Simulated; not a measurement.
Input:

CdO:
```
CELL_PARAMETERS angstrom
      0.00000     2.35293     2.35293
      2.35293     0.00000     2.35293
      2.35293     2.35293     0.00000
ATOMIC_POSITIONS crystal
  Cd 0.00000 0.00000 0.00000
  O  0.50000 0.50000 0.50000
```

This is the r²SCAN-relaxed structure.

All from the unnamed program at the r²SCAN level (PAW), unless another level is named. Predict the band gap.

0.09 eV (indirect).

Give the electron effective mass with spin–orbit coupling.

0.14 mₑ (isotropic).

Give the conduction-band minimum.

at Γ.

Space group Fm-3m (rock salt). Symmetry was held in the r²SCAN relaxation; of distortions, only those at the zone centre were tested. Scalar-relativistic: spin–orbit coupling is off unless named, which matters more the heavier the elements.

Potentials: the later of the program's two PAW sets.
